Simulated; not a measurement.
# Computed frozen-phonon scan: LaF3 (space group P6_3/mmc)

Starting cell, LaF$_{3}$ (space group P6_3/mmc):

```xyz
16
Lattice="4.0765 0.0000 0.0000 -2.0383 3.5304 0.0000 0.0000 0.0000 14.4139" Properties=species:S:1:pos:R:3 pbc="T T T"
La     2.0383     1.1768     1.8017
La     2.0383     1.1768     9.0087
La     0.0000     2.3536     5.4052
La     0.0000     2.3536    12.6122
F      0.0000     2.3536     3.0197
F      0.0000     2.3536    10.2267
F      2.0383     1.1768     4.1872
F      2.0383     1.1768    11.3942
F      2.0383     1.1768     6.6232
F      2.0383     1.1768    13.8301
F      0.0000     2.3536     0.5838
F      0.0000     2.3536     7.7907
F      0.0000     0.0000     5.4052
F      0.0000     0.0000    12.6122
F      0.0000     0.0000     1.8017
F      0.0000     0.0000     9.0087
```

A phonon eigenvector at A = (0.0, 0.0, 0.5) is frozen into this cell: atom i moves by Q times the vector below, so Q is the largest atomic displacement, in Å. The cell is held. It is one choice among 4 degenerate patterns. (q is in reciprocal vectors of the primitive cell; the cell shown is doubled to hold the pattern.)

| atom | x | y | z |
|---|---|---|---|
| La1 | 0.000 | -1.000 | 0.000 |
| La2 | 0.000 | 1.000 | 0.000 |
| La3 | 0.000 | 0.402 | 0.000 |
| La4 | 0.000 | -0.402 | 0.000 |
| F5 | 0.000 | -0.480 | 0.000 |
| F6 | 0.000 | 0.480 | 0.000 |
| F7 | 0.000 | -0.185 | 0.000 |
| F8 | 0.000 | 0.185 | 0.000 |
| F9 | 0.000 | 0.716 | 0.000 |
| F10 | 0.000 | -0.716 | 0.000 |
| F11 | 0.000 | -0.842 | 0.000 |
| F12 | 0.000 | 0.842 | 0.000 |
| F13 | 0.000 | 0.353 | 0.000 |
| F14 | 0.000 | -0.353 | 0.000 |
| F15 | 0.000 | -0.878 | 0.000 |
| F16 | 0.000 | 0.878 | 0.000 |

Method: LDA (plane waves to 420 eV, PAW, scalar-relativistic). k mesh 9×9×3 (Γ-centred), Fermi-Dirac smearing 0.05 eV. Energies are smeared free energies. Compression counts positive. LaF3 is run without spin polarisation. LaF3 was relaxed with its symmetry unable to fall. This is one of several known forms of LaF3; the measured ambient cells at hand have space group No. 165. ΔE is measured from the undisplaced structure.

```tsv
Q (Å)	ΔE (meV/cell)	−dE/dQ from forces (eV/Å)	P (GPa)
-0.180	54.8	0.614	0.12
-0.150	38.0	0.509	0.08
-0.120	24.3	0.406	0.05
-0.090	13.6	0.303	0.03
-0.060	6.0	0.202	0.01
-0.030	1.5	0.101	0.00
0.000	0.0	0.000	0.00
0.030	1.5	-0.101	0.00
0.060	6.0	-0.202	0.01
0.090	13.6	-0.303	0.03
0.120	24.3	-0.406	0.05
0.150	38.0	-0.509	0.08
0.180	54.8	-0.614	0.12
```

What the scan shows:

The energy at Q = 0.180 Å is 54.8 meV/cell. Space group of the distorted cell: Cm (No. 8), lowered from P6_3/mmc. Symmetry of the curve: even: the same for both signs. Shape of the curve: a single well with its minimum at or next to zero displacement. Harmonic wavenumber from the curvature (finite differences): 47 cm⁻¹. Wavenumber by perturbation theory (DFPT, on another k mesh): 47 cm⁻¹.

(For displaced atoms, the force is minus the slope of the energy, and its curvature is a force constant, which sets phonon frequencies.)
